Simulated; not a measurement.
**Ba3AlN3 — quadrupolar parameters**

The cell is a computed structure from the Materials Project (it need not be an observed phase), atoms as given.

Space group P6_3/m (No. 176); a = 8.3847, c = 5.6100 Å, γ = 120.00°.

| site | Wyckoff | site symmetry | x | y | z |
| --- | --- | --- | --- | --- | --- |
| Ba | 6h | m.. | 0.9423 | 0.6367 | 0.2500 |
| Al | 2c | -6.. | 0.6667 | 0.3333 | 0.7500 |
| N | 6h | m.. | 0.8754 | 0.5657 | 0.7500 |

One atom of each set is listed.

All values are calculated (DFT, r2SCAN, plane waves and PAW, scalar-relativistic, 500 eV cutoff, Γ-centred 4×4×5 k-points, Fermi–Dirac smearing 0.02 eV), not measured.

C_Q = eQV_zz/h, which is 24.18 MHz for Q = 1 b and V_zz = 10²¹ V/m²; η = (V_xx − V_yy)/V_zz.

¹³⁷Ba: I = 3/2, Q = 236.0 mb; 27Al: I = 5/2, Q = 146.6 mb; 14N: I = 1, Q = 20.44 mb. Q values from Pyykkö, Mol. Phys. 116, 1328 (2018).

```csv
site,atoms,first shell,V_zz (10²¹ V/m²),η,C_Q (MHz)
Ba,6,4 N at 2.71–2.86 Å,18.01,0.41,103
Al,2,3 N at 1.86 Å,6.78,0.00,24.0
N,6,1 Al at 1.86 Å; also 4 Ba at 2.71–2.86 Å,-1.93,0.40,-0.956
```

An axis of threefold or higher order runs through Al, so V_zz lies along it and η is zero.

Without spin–orbit coupling (the program notes it for Ba) the gradients can shift by some per cent, and by up to a factor of two, as the program warns. With these PAW files V_zz is typically within 2 to 3 % of all-electron values, but misses above 10 % occur on Al.

The run took 1.9 min of wall time (1.9 min of CPU time) and 1.5 GiB at its peak, on 1 thread of Arm Neoverse N1 (aarch64; 8 cores open to the job, memory cap 2.5 GiB, no GPU), a shared host with a load of 0.3 a core.
